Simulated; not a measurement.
Al:
```yaml
crystal:
  lattice:
    - [0.00000, 2.02004, 2.02004]
    - [2.02004, 0.00000, 2.02004]
    - [2.02004, 2.02004, 0.00000]
  atoms:
    - { symbol: Al, position: [0.00000, 0.00000, 0.00000] }
```

Relaxed with PBE. Special points in fractions of this cell's reciprocal vectors: Γ (0.000, 0.000, 0.000); X (0.500, 0.000, 0.500); U (0.625, 0.250, 0.625); K (0.375, 0.375, 0.750); L (0.500, 0.500, 0.500); W (0.500, 0.250, 0.750).

Q: List the band energies nearest the Fermi level at these points for the unnamed program at the PBE level (PAW).

A: In eV from the Fermi level; about four levels below and three above (degenerate sets whole), none deeper than 8.9 eV; … stands for higher levels left out; points with the same levels are listed once.

| k | below | above |
|---|---|---|
| Γ | – | … |
| X | -2.92 -1.61 | 5.22 … |
| U | -1.89 -1.36 -0.40 | … |
| L | -4.59 -4.38 | … |
| W | -0.85 -0.85 | 0.16 … |

Space group Fm-3m (fcc (Cu type)). The cell was relaxed with PBE under the symmetry of its start. The volume moved by -40 % from the start of the relaxation.

Potentials: the later of the program's two PAW sets.
